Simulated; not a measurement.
TiNF:
```cif
data_F4N4Ti4
_chemical_formula_sum 'Ti4 N4 F4'
_space_group_name_H-M_alt 'I41md'
_space_group_IT_number 109
_space_group_name_Hall 'I 4bw -2'
_cell_length_a 3.87055
_cell_length_b 3.87055
_cell_length_c 9.91727
_cell_angle_alpha 90.000
_cell_angle_beta 90.000
_cell_angle_gamma 90.000
loop_
_atom_site_label
_atom_site_type_symbol
_atom_site_symmetry_multiplicity
_atom_site_Wyckoff_symbol
_atom_site_fract_x
_atom_site_fract_y
_atom_site_fract_z
_atom_site_occupancy
Ti1 Ti 4 a 0.00000 0.00000 0.59836 1
N1 N 4 a 0.00000 0.00000 0.41797 1
F1 F 4 a 0.00000 0.00000 0.85867 1
```
(The calculation used a cell of 6 atoms; values per cell refer to that cell.)

Relaxed at zero pressure with r²SCAN in a plane-wave PAW code.

The volume is raised by 3 % and shape and atoms relax at that volume. What pressure results, and how do the axes share the change?

-3.7 GPa; a 0.6 %, b 0.6 %, c 1.7 %; the energy rises by 4 meV/atom.

The gap sampled on the k-mesh is 2.01 eV before. And after?

1.98 eV.

Give the new structure.


Space group I4₁md (No. 109); a = b = 3.895 Å, c = 10.086 Å, α = β = γ = 90.00°

| atom | site | symmetry | x | y | z |
|---|---|---|---|---|---|
| Ti | 4a | 2mm. | 0.0000 | 0.0000 | 0.5978 |
| N | 4a | 2mm. | 0.0000 | 0.0000 | 0.4199 |
| F | 4a | 2mm. | 0.0000 | 0.0000 | 0.8573 |

The phase is kept; no other phase was compared at this pressure.

Space group I4_1md. The first step of the workflow began from a Materials Project structure, measured or hypothetical; the Crystallography Open Database copy checked does not list it. Whether it is the stable phase at ambient conditions was not checked. The r²SCAN relaxation kept the symmetry of its start; its stability against distortions is not shown here. The run is not spin-polarised.

Potentials: the later of the program's two PAW sets.
